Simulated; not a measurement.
Polymorphs of CoTeH

Method: DFT PBE, scalar-relativistic, plane waves, PAW. Settings: cutoff 420 eV, Γ-centred meshes spaced at most about 0.3 Å⁻¹, and about 0.25 Å⁻¹ or finer for metals (2π included), Gaussian smearing. Spin is collinear in cells that carry moments; the others ran without spin or lost their moments.

The zero of energy is the elements' standard structures at the same level (H₂ as a molecule); no fitted shifts are applied.

These are static total energies at zero pressure. The comparison covers the computed candidates alone. These runs have no spin–orbit coupling, which can matter for Te. The reference form of Te is held partly by dispersion forces, which this level lacks. With hydrogen, zero-point motion can shift formation energies by some tens of meV/atom. Another magnetic order may lie lower.

Invented guesses were relaxed alike, and ends that match in structure, energy and magnetic state were merged. ΔE counts from the first row. Coordination counts H or Te atoms around Co (for each partner element, those within 1.25 times its shortest distance or 1.15 times the sum of covalent radii, where it is the nearest in units of that sum or under 1.3). The ends were matched against large subsets of the Crystallography Open Database and the Materials Project, so a missing match doesn't prove that a structure is unreported.

```
#                            reached from  type and space group  atoms  Å³/atom  coordination  ΔE (meV/atom)  gap on mesh (eV)           moments  in databases
1  TmCoC type (Pmmm), changed on relaxing      P4/mmm (No. 123)      3     14.1          Co 6              0              0.00              none      no match
2                             random cell       P-6m2 (No. 187)      3     12.7          Co 9            254              0.00              none      no match
3                     DyCoC type (P4/mmm)      P4/mmm (No. 123)      3     13.0         Co 10            341              0.00              none      no match
4                             random cell    P6_3/mmc (No. 194)      6     13.0          Co 9            390              0.00              none      no match
5                     NdCuSi type (P-6m2)       P-6m2 (No. 187)      3     13.6          Co 6            675              0.00  parallel, 0.9 μB      no match
```

The lowest: Space group P4/mmm (No. 123), tetragonal, a = 3.661 Å, c = 3.156 Å. Around Co lie 2 H at 1.58 Å and 4 Te at 2.59 Å; Te has 4 Co at 2.59 Å; H has 2 Co at 1.58 Å. Its energy over the elements is +0.19 eV/atom. The separate elements lie lower, so it is unstable against them. An observed structure of this formula, if there is one, may be missing.

```yaml
crystal:
  lattice:
    - [3.66080, 0.00000, 0.00000]
    - [0.00000, 3.66080, 0.00000]
    - [0.00000, 0.00000, 3.15597]
  atoms:
    - { symbol: Co, position: [0.50000, 0.50000, 0.00000] }
    - { symbol: Te, position: [0.00000, 0.00000, 0.00000] }
    - { symbol: H, position: [0.50000, 0.50000, 0.50000] }
```

The second: Space group P-6m2 (No. 187), hexagonal, a = 3.157 Å, c = 4.404 Å. Co is surrounded by 3 H at 1.82 Å and 6 Te at 2.86 Å; Te has 6 Co at 2.86 Å, 6 H at 2.86 Å and 6 Te at 3.16 Å; around H lie 3 Co at 1.82 Å and 6 Te at 2.86 Å. Counting H or Te atoms around Co, the first has Co 6 and the second has Co 9. Cells relaxed within their symmetry can be saddle points. Some candidate types were left out of the draw beforehand, so a known form may be missing.
